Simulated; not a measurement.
Input file for the program:

Input:
```yaml
crystal:
  lattice:
    - [2.8227074125, 0.0, 0.0]
    - [0.0, 2.8227074125, 0.0]
    - [0.0, 0.0, 2.8227074125]
  atoms:
    - { symbol: Al, position: [0.0, 0.0, 0.0] }
    - { symbol: Co, position: [0.5, 0.5, 0.5] }
kpoints:
  mp_grid: { grid: [14, 14, 14] }
basis: { xc_grid: 2 }
hamiltonian:
  xc: pbesol
  pseudopotentials: { kind: paw }
scf:
  occupations: { method: gaussian, width: 0.1 }
relax:
  f_tol: 0.002
  max_steps: 60
  cell: { stress_tol: 0.03 }
output: { eigenvalues: true }
```

Output (shortened):

```
Pseudopotential: Al, paw, valence charge 3
Pseudopotential: Co, paw, valence charge 17
Functional definition: PBEsol
Crystal: 2 atoms, lattice volume = 22.490 Å³
Basis set: ecut = 420 eV, 461 PW (Γ), exchange–correlation on 40×40×40 points (8 copies of the dense FFT grid, shifted against one another)
Bands: 14, of which v1, the nominal top of the filled ones, is band 10 counted from 1 (9 counted from 0)
Symmetry: 48 space group operations
Space group: Pm-3m (ITA 221), of the structure as read, at distance tolerance 2.8e-5 Å
k-points: 120 of 2744
SCF iter   1: F=—  HF=-5618.788304 eV  |F-HF|=—  |Δ(HF+E_count)|=         —  Δρ=2.76e-2  dr2=1.05e-1  ethr=1.77e-3  ⟨swp⟩=4.3  Hψ=7782  notcnv=0
preconditioner: auto → none
SCF iter   2: F=—  HF=-5618.778623 eV  |F-HF|=—  |Δ(HF+E_count)|=   9.68e-3  Δρ=1.23e-2  dr2=2.35e-2  ethr=5.27e-4  ⟨swp⟩=1.9  Hψ=2941  notcnv=0  defer=7
SCF iter   3: F=—  HF=-5618.776090 eV  |F-HF|=—  |Δ(HF+E_count)|=   2.53e-3  Δρ=1.70e-3  dr2=4.73e-4  ethr=1.18e-4  ⟨swp⟩=1.1  Hψ=1688  notcnv=0  defer=7
SCF iter   4: F=—  HF=-5618.776046 eV  |F-HF|=—  |Δ(HF+E_count)|=   4.40e-5  Δρ=1.96e-4  dr2=1.59e-6  ethr=2.37e-6  ⟨swp⟩=1.7  Hψ=1874  notcnv=0  defer=7
SCF iter   5: F=—  HF=-5618.776049 eV  |F-HF|=—  |Δ(HF+E_count)|=   2.98e-6  Δρ=7.33e-6  dr2=3.97e-9  ethr=7.94e-9  ⟨swp⟩=2.2  Hψ=2497  notcnv=0  defer=7
SCF iter   6: F=-5618.776049 eV  HF=-5618.776049 eV  |F-HF|=2.18e-11  |Δ(HF+E_count)|=  3.44e-10  Δρ=9.19e-7  dr2=8.78e-11  ethr=1.98e-11  ⟨swp⟩=2.1  Hψ=5810  notcnv=0
SCF 1 converged in 6 iterations: F = -5618.776049 eV  dr2 = 8.78e-11
relax step   1: F+E_penalty+E_count = -5618.77604935 eV  Δ(F+E_penalty+E_count) = +0.000e0 eV  max|allowed force component| = 0.0 eV/Å  Δτ_max = 0.0000 Å  P = -0.018 GPa  Ω = 22.490 Å³  (6 SCF iters, dr2 threshold 1.00e-7 eV, accepted)
Crystal: 2 atoms, lattice volume = 22.490 Å³
iter 1 solved again at ethr=9.09e-9 eV; its pass at ethr=3.10e-3 eV (dr2=1.82e-6 eV) is discarded
SCF iter   1: F=—  HF=-5618.776046 eV  |F-HF|=—  |Δ(HF+E_count)|=         —  Δρ=4.50e-6  dr2=3.87e-9  ethr=9.09e-9  ⟨swp⟩=3.6  Hψ=13248  notcnv=0
preconditioner: auto → none
SCF iter   2: F=—  HF=-5618.776049 eV  |F-HF|=—  |Δ(HF+E_count)|=   3.76e-6  Δρ=2.75e-6  dr2=1.55e-9  ethr=1.94e-11  ⟨swp⟩=2.4  Hψ=3007  notcnv=0
SCF iter   3: F=—  HF=-5618.776049 eV  |F-HF|=—  |Δ(HF+E_count)|=  1.06e-10  Δρ=1.60e-6  dr2=5.64e-10  ethr=7.73e-12  ⟨swp⟩=1.0  Hψ=1680  notcnv=0
SCF iter   4: F=—  HF=-5618.776049 eV  |F-HF|=—  |Δ(HF+E_count)|=  5.09e-11  Δρ=7.06e-7  dr2=8.16e-11  ethr=2.82e-12  ⟨swp⟩=2.4  Hψ=2237  notcnv=0
SCF iter   5: F=—  HF=-5618.776049 eV  |F-HF|=—  |Δ(HF+E_count)|=  7.28e-12  Δρ=2.29e-7  dr2=9.35e-12  ethr=1.00e-12  ⟨swp⟩=1.0  Hψ=1680  notcnv=0
SCF iter   6: F=-5618.776049 eV  HF=-5618.776049 eV  |F-HF|=9.09e-13  |Δ(HF+E_count)|=  1.82e-12  Δρ=3.92e-8  dr2=2.79e-13  ethr=1.00e-12  ⟨swp⟩=4.9  Hψ=5708  notcnv=0
SCF 2 converged in 6 iterations: F = -5618.776049 eV  dr2 = 2.79e-13
relax step   2: F+E_penalty+E_count = -5618.77604935 eV  Δ(F+E_penalty+E_count) = -6.821e-11 eV  max|allowed force component| = 0.0 eV/Å  Δτ_max = 0.0000 Å  P = -0.018 GPa  Ω = 22.490 Å³  stress off target by 1.78e-2 GPa  SCF on the basis re-selected at this …
basis re-selected at this cell: Δ(F+E_penalty+E_count) = -6.821e-11 eV, ΔP =  0.000 GPa vs the last step
the relaxation is at rest under the 48 symmetry operations that the run kept from its start: a minimum is not shown …
SCF converged after 6 iterations
Free energy (F): -5618.776049 eV
Harris-Foulkes:  -5618.776049 eV  (|F-HF|=9.09e-13)
Internal energy: -5618.772662 eV  (E = F + TS)
E sigma→0 (E₀):  -5618.774356 eV
Entropy (-TS):   -0.003387 eV (-1.694 meV/atom)
Fermi energy:    14.867784 eV
--- Per-component energies (eV) ---
  E_band       = -276.336469
  E_kinetic    = 484.943354
  E_local      = -3637.590318  (includes V_loc(G=0)·N_el)
  E_nonlocal   = 468.487327
  E_hartree    = 1570.497702
  E_xc         = -199.695073
  E_vxc        = -236.985224  (∫ρ·V_xc dr)
  E_paw        = -1940.347024  (= ΣΔE_a)
  E_vpaw       = -496.187139  (= ΣTr[D̂ρ^β])
  E_aug_tail   = 0.000085  (compensation charges beyond the density's cutoff)
  E_ewald      = -2365.276274
  E_core_change = 0.207558  (= ΣΔE_core)
  E_smearing   = -0.003387  (= −TS)
  E_closure    = 0.000000  (closes the sum)
  Σ components = -5618.776049   (vs F -5618.776049, Δ=0.00e0)
  [band-id]    e_kinetic+e_local+e_nonlocal+2·e_hartree+e_vxc+e_vpaw+e_augmentation_tail = -276.336510   (vs E_band -276.336469, Δ=-4.14e-5)
--- Forces (eV/Å), atoms counted from 1 ---
  atom   1  Al     0.00000000     0.00000000     0.00000000
  atom   2  Co     0.00000000     0.00000000     0.00000000
  max |Σ_I F_I| component: 0.0 eV/Å
--- Stress (GPa, compression-positive) ---
       -0.017771       0.000000       0.000000
        0.000000      -0.017771       0.000000
        0.000000       0.000000      -0.017771
  P = ⅓ Tr σ = -0.0178 GPa (-0.178 kbar)
--- Band table (eV; the first three rows and the last of 120) ---
  k-point 0: bands = ["-79.6158", "-43.0468", "-43.0468", "-43.0468", "3.5655", "11.7274", "11.7274", "14.0094", "14.0094", "14.0094", "20.9315", "20.9315", "20.9315", "23.6969"]
  k-point 1: bands = ["-79.6156", "-43.0492", "-43.0466", "-43.0466", "3.6644", "11.7190", "11.7555", "13.9542", "13.9542", "14.0152", "19.9994", "21.0697", "21.0697", "23.6802"]
  k-point 2: bands = ["-79.6151", "-43.0560", "-43.0461", "-43.0461", "3.9594", "11.6659", "11.8355", "13.8066", "13.8066", "14.0317", "18.4492", "21.4672", "21.4672", "23.6311"]
  k-point 119: bands = ["-79.6051", "-43.0860", "-43.0860", "-43.0860", "10.7798", "10.7798", "10.7798", "14.6408", "14.6408", "17.1829", "17.1829", "17.1829", "19.2500", "20.3915"]
--- Relaxed structure (1 steps of the walk, 1 accepted, 1 SCFs on fresh bases) ---
  F+E_penalty+E_count = -5618.77604935 eV   max|allowed force component| = 0.0 eV/Å   (the final SCF, on the basis selected at the relaxed cell)
  cell:  # Å, volume = 22.4904 Å³
    - [2.8227074125, 0.0, 0.0]
    - [0.0, 2.8227074125, 0.0]
    - [0.0, 0.0, 2.8227074125]
  atoms:
    - { symbol: Al, position: [0.0, 0.0, 0.0] }
    - { symbol: Co, position: [0.5, 0.5, 0.5] }
```

Cost: roughly 6 core-seconds on shared cores.

The PBEsol relaxation kept the symmetry of its start. No spin polarisation was allowed.

Potentials: the later of the program's two PAW sets.

The program is a plane-wave DFT code.
